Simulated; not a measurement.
Si (diamond, Fd-3m) under volume change, r²SCAN (plane waves, PAW), scaled uniformly.

| V (Å³/atom) | E − E(relaxed) (meV/atom) | P (GPa) | gap on the k-mesh (eV) |
|---|---|---|---|
| 18.356 | 58.1 | 11.12 | 0.60 |
| 18.961 | 24.4 | 6.82 | 0.67 |
| 19.567 | 5.8 | 3.15 | 0.73 |
| 20.172 | 0.0 | 0.00 | 0.78 |
| 20.777 | 5.2 | -2.70 | 0.84 |
| 21.382 | 19.9 | -5.00 | 0.88 |
| 21.987 | 42.5 | -6.95 | 0.93 |

Problem. What does a third-order Birch–Murnaghan fit give for V₀, B₀ and B′?

Solution. V₀ = 20.17 Å³/atom, B₀ = 96.8 GPa, B′ = 4.2.

Problem. How does the gap respond to pressure near equilibrium?

Solution. dE_g/d ln V ≈ 1.8 eV, so dE_g/dP = −(dE_g/d ln V)/B₀ ≈ -19 meV/GPa (for the gap sampled on this mesh).

The cell was relaxed with r²SCAN under the symmetry of its start.

Potentials: the later of the program's two PAW sets.
